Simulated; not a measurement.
## How the vibrations of Te$_{3}$W change with volume

These are results of DFT PBEsol, scalar-relativistic, plane waves, PAW, not measurements. Settings: 420 eV plane-wave cutoff, Γ-centred 8×8×8 mesh, Fermi-Dirac smearing of 0.15 eV. No spin polarisation. Phonons by linear response, acoustic sum rule imposed.

Relaxed structure:
```cif
data_structure
_symmetry_space_group_name_H-M 'Pm-3m'
_symmetry_Int_Tables_number 221
_cell_length_a 5.2985
_cell_length_b 5.2985
_cell_length_c 5.2985
_cell_angle_alpha 90.000
_cell_angle_beta 90.000
_cell_angle_gamma 90.000
_cell_volume 148.75
loop_
_atom_site_label
_atom_site_type_symbol
_atom_site_symmetry_multiplicity
_atom_site_Wyckoff_symbol
_atom_site_fract_x
_atom_site_fract_y
_atom_site_fract_z
_atom_site_occupancy
Te1 Te 3 d 0.00000 0.00000 0.50000 1
W1 W 1 a 0.00000 0.00000 0.00000 1
```

Its imaginary modes show that this cell, built by swapping an element in a database structure, isn't a minimum of the energy. In a metal, frequencies depend on the k mesh and the smearing, soft modes most. Spin–orbit coupling is left out, which can shift energies with elements as heavy as these.

Cells at 0.98 and 1.02 times the equilibrium volume were relaxed in shape and atoms as far as symmetry leaves them free; γ = −d ln ν / d ln V, modes matched by rank.

(1) Give the optical frequencies at Γ (cm⁻¹) at the three volumes and the mode Grüneisen parameters.

(2) What pressures hold the two strained cells, and what bulk modulus follows?

Results:

(1)
```json
{"0.98 V": "75i", "V": "75i", "1.02 V": "75i", "γ": "–", "degeneracy": "3"}
{"0.98 V": "38i", "V": "36i", "1.02 V": "33i", "γ": "–", "degeneracy": "3"}
{"0.98 V": "204", "V": "190", "1.02 V": "177", "γ": "3.51", "degeneracy": "3"}
```

i marks imaginary modes: the cell is unstable against these displacements at all three volumes, and γ isn't given for them.

(2) 1.27 GPa at 0.98 V and -1.14 GPa at 1.02 V, so B = −dP/d ln V ≈ 60 GPa.

Wall times, where recorded: PBEsol single point (2 runs, 4 atoms), 13 to 18 s each; PBEsol cell relaxation (4 atoms), 61 s; PBEsol phonon run (3 runs), 4.8 to 5.1 min each. They ran on 2 threads of Intel Xeon at 2.5 GHz (Skylake/Cascade Lake). Launch command: `dft run input.yaml --threads 2 --pin off --max-ram 6144MiB --backend cpu --events-out ev --progress --plain --runs-dir out`. This isn't a like-for-like benchmark. The hosts were shared with other jobs. The program was a development build.
